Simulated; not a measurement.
Here is an unrelaxed guess for LiBH4.

```
Li B H
1.0
     7.04554    0.00000    0.00000
     0.00000    3.89133    0.00000
     0.00000    0.00000    6.68378
Li B H
4 4 16
Cartesian
  6.4050 0.5602 3.7627
  4.1633 2.5059 0.4208
  0.6406 3.3311 0.4208
  2.8822 1.3854 3.7627
  2.8822 0.5602 6.2630
  6.4050 1.3854 6.2630
  4.1633 3.3311 2.9211
  0.6406 2.5059 2.9211
  6.4050 1.0252 5.1714
  5.1420 3.8203 3.2885
  0.0813 3.3553 3.2885
  0.0813 1.6565 3.2885
  3.4415 3.6022 6.6304
  3.4415 1.4097 6.6304
  1.9036 0.0711 6.6304
  2.8822 0.9205 5.1714
  5.4263 1.8746 6.6304
  4.1633 2.9708 1.8295
  6.9643 0.5360 6.6304
  6.9643 2.2348 6.6304
  0.6406 2.8662 1.8295
  3.6040 2.4817 3.2885
  3.6040 0.2892 3.2885
  1.6192 2.0167 3.2885
```

The calculation used DFT PBE, scalar-relativistic, plane waves, PAW. Plane waves to 420 eV, a k mesh through Γ of 4×4×4 on the computed 24-atom cell and Gaussian smearing (0.10 eV); no spin polarisation.

Formation energies are uncorrected and refer to the elements' standard structures at the same level (H₂ as a molecule).

Question: What does a single point on this coarse mesh give?

Answer: The pressure is 24.4 GPa (the mean over three directions, positive in compression), the largest force is 2.63 eV/Å, and the energy is +0.11 eV/atom against the elements. The shortest distance is 1.08 Å.

Question: How much does it gain on relaxing, and where does it end?

Answer: Relaxing gains about 0.44 eV/atom in 55 ionic steps and ends at −0.330 eV/atom on the finer mesh. The symmetry goes from Pna2_1 (No. 33) to Pnma (No. 62). The volume per atom grows by 29.3 %, from 7.6 to 9.9 Å³. The shortest distance goes from 1.08 Å (B–H) to 1.22 Å (B–H). Conventional cell: a = 11.533 Å, b = 4.472 Å, c = 4.595 Å. Li has 6 H at 1.95–2.12 Å and 2 H at 2.29 Å; B has 4 H at 1.22–1.23 Å; H on a site of symmetry 1 is surrounded by 1 B at 1.23 Å, 3 H at 1.98–2.01 Å and 2 Li at 2.02–2.12 Å; 2 more sites not described.

The last run used a 2×6×6 mesh (in the run's order of axes) for its 24-atom cell and Gaussian smearing of 0.02 eV. Weakly bound directions are ill-defined at this level, which has no dispersion term. With hydrogen, zero-point motion can shift formation energies by some tens of meV/atom. The relaxation can't lower the symmetry of the start. Symmetry constrained the relaxation, so the result can be a saddle point.

Wall-clock times with 24 atoms in the input, where recorded: PBE single point, 15 s; PBE cell relaxation (3 runs), 64 s to 21 min each. They ran on one thread of Arm Neoverse V1. Launch command: `dft run input.yaml --threads 1 --pin off --max-ram 2560MiB --backend cpu --events-out ev --progress --plain --runs-dir out`. Each time covers all that its run computed. The hosts were shared with other jobs. The program was a development build.
